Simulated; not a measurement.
## BP with yttrium replacing B: gradients before and after relaxing the atoms

Start: a supercell of BP (zinc blende type, F-43m) built from a COD entry, with all atoms left at the host's positions.

```cif
data_YB26P27
_symmetry_space_group_name_H-M 'F-43m'
_symmetry_Int_Tables_number 216
_cell_length_a 13.6140
_cell_length_b 13.6140
_cell_length_c 13.6140
_cell_angle_alpha 90.000
_cell_angle_beta 90.000
_cell_angle_gamma 90.000
loop_
_atom_site_label
_atom_site_type_symbol
_atom_site_symmetry_multiplicity
_atom_site_Wyckoff_symbol
_atom_site_fract_x
_atom_site_fract_y
_atom_site_fract_z
Y Y 4 a 0.0000 0.0000 0.0000
B2 B 48 h 0.1667 0.0000 0.1667
B5 B 16 e 0.3333 0.8333 0.1667
B9 B 16 e 0.6667 0.6667 0.3333
B15 B 24 f 0.5000 0.6667 0.5000
P28 P 16 e 0.0833 0.9167 0.0833
P29 P 24 g 0.2500 0.9167 0.2500
P33 P 48 h 0.5833 0.7500 0.4167
P41 P 16 e 0.4167 0.5833 0.4167
P54 P 4 c 0.7500 0.2500 0.7500
```

One atom of each set is listed; the run and its k-mesh use a cell of 54 atoms with edges of 9.63, 9.63, 9.63 Å.

All values are calculated (DFT, PBE, plane waves and PAW, scalar-relativistic, 420 eV cutoff, Γ-centred 3×3×3 k-points, Fermi–Dirac smearing 0.01 eV), not measured.

The largest force at the start is 15 eV/Å. Relaxing the ions at fixed cell moves them by 0.490 Å at most (atom 28, P) and 0.136 Å rms.

```
site  moved (Å)            first shell before   first shell after  V_zz before (10²¹ V/m²)  η before
   Y      0.000                 4 P at 1.97 Å       4 P at 2.46 Å                     0.00         –
  B2      0.053                 4 P at 1.97 Å  4 P at 1.91–1.96 Å                     0.34      0.04
  B5      0.007                 4 P at 1.97 Å  4 P at 1.96–1.98 Å                   <0.005         –
 B15      0.002                 4 P at 1.97 Å       4 P at 1.96 Å                    0.011      0.89
 P28      0.490  1 Y at 1.97 Å, 3 B at 1.97 Å       3 B at 1.91 Å                    -7.79      0.00
 P29      0.027                 4 B at 1.97 Å  4 B at 1.92–1.98 Å                     0.91      0.27
 P33      0.005                 4 B at 1.97 Å  4 B at 1.96–1.97 Å                     0.25      0.54
 P41      0.000                 4 B at 1.97 Å       4 B at 1.96 Å                    -0.14      0.00
```

**Question.** How do the gradients change?

**Answer.** 

| site | V_zz after | η after | change of V_zz |
| --- | --- | --- | --- |
| Y | 0.00 | – | 0.00 |
| B2 | -0.31 | 0.93 | – |
| B5 | -0.082 | 0.00 | -0.08 |
| B15 | -0.036 | 0.28 | – |
| P28 | -9.71 | 0.00 | -1.92 |
| P29 | -0.89 | 0.13 | – |
| P33 | -0.42 | 0.83 | – |
| P41 | -0.43 | 0.00 | -0.29 |

The largest change of V_zz along a kept axis is on P28, from -7.79 to -9.71. In per cent, |V_zz| changes by +25 on P (all sites that start above 0.5, bar those whose gradient vanishes or changes sign or whose main axis turns by over 40°). On P29, B2, P33, B15 the largest principal value lies along another axis in the second run, so the two V_zz can't be compared directly. Other sites with |V_zz| of 0.02 or less aren't listed.

The defect repeats with the cell of 54 atoms, so it feels its images: sites between two images don't show the values beside a lone defect, and zeros or small values of η there can come from the images' arrangement.
Before: Without spin–orbit coupling (the program notes it for Y) the gradients can shift by some per cent, and by up to a factor of two, as the program warns. With a gap of 0.6 eV on this mesh, small gradients can still move by 0.1 × 10²¹ V/m² or more as the k-mesh gets denser. The cell keeps the host's lattice, where the PBE pressure is 13 GPa. The neighbours have not yet relaxed around the defect (largest force 15 eV/Å), so the values at and beside it are those of a strained start, not of the defect in a real crystal.
After: The relaxation keeps the site symmetry -43m of the start, so the impurity can't leave its site; a start off the site could end lower. With a gap of 0.8 eV on this mesh, small gradients can still move by 0.1 × 10²¹ V/m² or more as the k-mesh gets denser. The cell keeps the host's lattice, where the PBE pressure is 8 GPa.

Cost: of two timed runs behind this (inputs of 54 atoms), the shorter needed 85 s of wall time and the longer 5.8 min, on one thread of Arm Neoverse V1. Launch command: `dft run input.yaml --threads 1 --pin off --max-ram 3072MiB --backend cpu --events-out ev --progress --plain --runs-dir out`. The machines were shared with other jobs. The program was a development build.
